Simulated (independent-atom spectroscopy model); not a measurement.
## X-ray reflectivity of Ni / Al₂O₃ / Be / CdTe / Si

Model calculation of the specular X-ray reflectivity by Parratt recursion with Névot-Croce roughness and Henke factors; no beam divergence or background; θ is the grazing angle of incidence, not 2θ. Photon energy 10000 eV; layers from the top.

```
layer  density (g/cm³)  thickness (nm)  roughness of its top (nm)
   Ni             7.77              21                       0.56
Al₂O₃             3.38            11.8                       0.76
   Be             1.59              22                       0.16
 CdTe             5.17            8.05                       0.68
   Si             2.33       substrate                       0.59
```

(θ (°), log₁₀ R): (0.060, -0.02), (0.070, -0.02), (0.080, -0.02), (0.090, -0.03), (0.100, -0.03), (0.110, -0.04), (0.120, -0.04), (0.130, -0.04), (0.140, -0.05), (0.150, -0.05), (0.160, -0.06), (0.170, -0.06), (0.180, -0.07), (0.190, -0.07), (0.200, -0.08), (0.210, -0.08), (0.220, -0.09), (0.230, -0.10), (0.240, -0.11), (0.250, -0.12), (0.260, -0.14), (0.270, -0.16), (0.280, -0.18), (0.290, -0.22), (0.300, -0.25), (0.310, -0.30), (0.320, -0.40), (0.330, -0.58), (0.340, -0.82), (0.350, -0.96), (0.360, -1.12), (0.370, -1.30), (0.380, -1.13), (0.390, -0.95), (0.400, -0.94), (0.410, -1.10), (0.420, -1.40), (0.430, -1.68), (0.440, -1.70), (0.450, -1.72), (0.460, -1.84), (0.470, -1.97), (0.480, -1.96), (0.490, -1.88), (0.500, -1.83), (0.510, -1.80), (0.520, -1.79), (0.530, -1.81), (0.540, -1.89), (0.550, -1.97), (0.560, -2.01), (0.570, -2.02), (0.580, -2.11), (0.590, -2.41), (0.600, -3.21), (0.610, -3.18), (0.620, -2.41), (0.630, -2.15), (0.640, -2.13), (0.650, -2.27)

The reflectivity stays below one half from 0.31° on. Away from its ends the grid shows 3 minima deeper than 0.02 in log₁₀ R, and log₁₀ R is -2.3 at 0.65°.
